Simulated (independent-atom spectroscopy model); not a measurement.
# Microprobe k-ratios of GaN

Material: GaN, density 6.15 g/cm³ (nominal value). k-ratios are calculated against notional pure-element standards by Monte Carlo with 8000 tracks; absorption is included, secondary fluorescence is not, and H to Be give no line. Absorption of lines under 1 keV comes from tables that are poor there, so their k-ratios are uncertain by tens of per cent; lines near an edge of the matrix are ill-defined too.

Beam 25 keV at normal incidence, take-off angle 40°.

```tsv
line	mass share (%)	k-ratio	k / mass fraction	escaping fraction	mean depth (nm)
Ga Kα	83.3	0.789	0.95	0.98	530
N Kα	16.7	0.0410	0.25	0.06	750
```

Run: 1.1 s of CPU time on 1 thread of Intel(R) Xeon(R) Processor @ 2.60GHz (shared host), peak memory 0.87 GiB. The time includes the standards where they had not yet been cached.
